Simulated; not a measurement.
Ti3InN (anti-perovskite)

```
Ti3InN
1.0
    4.14973     0.00000     0.00000
    0.00000     4.14973     0.00000
    0.00000     0.00000     4.14973
Ti In N
3 1 1
Direct
  0.00000   0.50000   0.50000
  0.50000   0.00000   0.50000
  0.50000   0.50000   0.00000
  0.00000   0.00000   0.00000
  0.50000   0.50000   0.50000
```

The slice is a {100} plane (indices of the conventional cell) through the point (0.500, 0.500, 0.500) (fractional), spanned by u = [100] and v = [010] in vectors of this cell: u (4.15 Å) and v (4.15 Å, at 90° to u). It covers one period; positions are fractions (u, v).

Level of theory: PBEsol (plane waves to 420 eV, PAW, scalar-relativistic). k mesh 11×11×11. These are valence fields of a PAW run, semicore shells included where kept as valence: close to a nucleus they are smooth pseudo fields. At this level Ti3InN is a metal. This structure of Ti3InN comes from the Materials Project and wasn't matched to a measured cell, so whether it has been observed is unchecked. Ti3InN is run without spin polarisation. Ti3InN was relaxed with its symmetry unable to fall.

Three fields on this plane, each scaled to ten steps between its own extremes (0 low, 9 high; the total valence density on a logarithmic scale, the potential cut 8 eV below its top; x marks points blanked near nuclei; v = 0 in the bottom row):

Map A
```
|xxxxxx1xxxxxxxxxxx1xxxxx|
|xxxxx810xxxxxxxxx018xxxx|
|xxxxx710xxxxxxxxx017xxxx|
|xxxx96100xxxxxxx00169xxx|
|xx876420002xxx200024678x|
|111112110000000001121111|
|xx000012110000011210000x|
|xxxx00013332223331000xxx|
|xxxxx001345555543100xxxx|
|xxxxx200356777653002xxxx|
|xxxxxx0025778775200xxxxx|
|xxxxxx0025788875200xxxxx|
|xxxxxx0025778775200xxxxx|
|xxxxx200356777653002xxxx|
|xxxxx001345555543100xxxx|
|xxxx00013332223331000xxx|
|xx000012110000011210000x|
|111112110000000001121111|
|xx876420002xxx200024678x|
|xxxx96100xxxxxxx00169xxx|
|xxxxx710xxxxxxxxx017xxxx|
|xxxxx810xxxxxxxxx018xxxx|
|xxxxxx1xxxxxxxxxxx1xxxxx|
|xxxxxx1xxxxxxxxxxx1xxxxx|
```

Map B
```
|xxxxxx9xxxxxxxxxxx9xxxxx|
|xxxxx989xxxxxxxxx989xxxx|
|xxxxx867xxxxxxxxx768xxxx|
|xxxx86557xxxxxxx75568xxx|
|xx986433468xxx864334689x|
|998653222345554322235689|
|xx975321111222111123579x|
|xxxx74210000000001247xxx|
|xxxxx631000000000136xxxx|
|xxxxx841000000000148xxxx|
|xxxxxx5200000000025xxxxx|
|xxxxxx5200000000025xxxxx|
|xxxxxx5200000000025xxxxx|
|xxxxx841000000000148xxxx|
|xxxxx631000000000136xxxx|
|xxxx74210000000001247xxx|
|xx975321111222111123579x|
|998653222345554322235689|
|xx986433468xxx864334689x|
|xxxx86557xxxxxxx75568xxx|
|xxxxx867xxxxxxxxx768xxxx|
|xxxxx989xxxxxxxxx989xxxx|
|xxxxxx9xxxxxxxxxxx9xxxxx|
|xxxxxx9xxxxxxxxxxx9xxxxx|
```

Map C
```
|xxxxxx0xxxxxxxxxxx0xxxxx|
|xxxxx100xxxxxxxxx001xxxx|
|xxxxx310xxxxxxxxx013xxxx|
|xxxx44300xxxxxxx00344xxx|
|xx134542000xxx000245431x|
|000134442100000124443100|
|xx000244443323344442000x|
|xxxx00245666666654200xxx|
|xxxxx014677888776410xxxx|
|xxxxx003678999876300xxxx|
|xxxxxx0368999998630xxxxx|
|xxxxxx0268999998620xxxxx|
|xxxxxx0368999998630xxxxx|
|xxxxx003678999876300xxxx|
|xxxxx014677888776410xxxx|
|xxxx00245666666654200xxx|
|xx000244443323344442000x|
|000134442100000124443100|
|xx134542000xxx000245431x|
|xxxx44300xxxxxxx00344xxx|
|xxxxx310xxxxxxxxx013xxxx|
|xxxxx100xxxxxxxxx001xxxx|
|xxxxxx0xxxxxxxxxxx0xxxxx|
|xxxxxx0xxxxxxxxxxx0xxxxx|
```

Q: Assign the maps to these fields: electron localisation function (ELF); valence electron density; electrostatic potential energy of an electron, from the cell's mean.

A: A is the electron localisation function (ELF); B is the valence electron density; C is the electrostatic potential energy of an electron, from the cell's mean.
